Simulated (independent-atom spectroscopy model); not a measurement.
# Ion backscattering of Ta₂Cd₂O₇

Material: Ta₂Cd₂O₇, density 8.229 g/cm³ (from a DFT-relaxed cell). Simulated ion backscattering from a thin film (Rutherford cross sections with L'Ecuyer screening, mean atomic weights, no energy loss or resonances); ideal resolution, and atoms about as light as the ion give no peak.

Input settings:

```yaml
task: "rbs"
elements: ["Ta", "Cd", "O"]
counts: [2, 2, 7]
density: 8.229   # g/cm^3
ion: "H"
ion_energy: 0.1   # MeV
scattering_angle: 150   # deg
```

Conditions: 0.1 MeV ¹H ions, scattering angle 150°.

| energy (keV) | assignment | relative intensity | kinematic factor | cross section (b/sr) |
| --- | --- | --- | --- | --- |
| 79.0 | O | 4.9 | 0.7903 | 9.38 |
| 96.7 | Cd | 46.5 | 0.9671 | 313 |
| 97.9 | Ta | 100.0 | 0.9794 | 674 |
